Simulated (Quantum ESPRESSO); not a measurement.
```
CELL_PARAMETERS angstrom
      2.01112     1.16112     6.49051
     -2.01112     1.16112     6.49051
      0.00000    -2.32224     6.49051
ATOMIC_POSITIONS crystal
  Cd 0.00000 0.00000 0.00000
  Br 0.74896 0.74896 0.74896
  Br 0.25104 0.25104 0.25104
```
The cell was made here from a computed Materials Project entry: Br2 and its equivalents moved by 0.04 Å along (0.00, 0.00, 1.00), space group kept. The parent is CdBr2 in R-3m; whether this form has been observed was not checked. Stability against distortions was not tested.

A lattice sum over point charges, one formal value an element (Cd +2, Br -1), with no Sternheimer factor, costs far less than a self-consistent run. Taken along the main axis of each site's self-consistent tensor, it gives:

```json
[
 {"site": "Cd (atom 1)", "V along that axis, point charges (a.u.)": "-0.022"},
 {"site": "Br (atoms 2, 3)", "V along that axis, point charges (a.u.)": "-0.001"}
]
```

Problem. How do the values of a PBE PAW density (pw.x of a modified build of Quantum ESPRESSO, JTH datasets) with the all-electron reconstruction of Petrilli and co-workers compare?

Solution. 
| site | Vzz, PAW (a.u.) | PAW over point charges |
|---|---|---|
| Cd | 0.066 | -3.0 |
| Br | -0.335 | – |
Along that axis the sign differs on Cd.  Cores are frozen. Against all-electron runs on small test molecules, this scheme's |Vzz| missed by −5 % on Br. Cd had no test against all-electron runs.
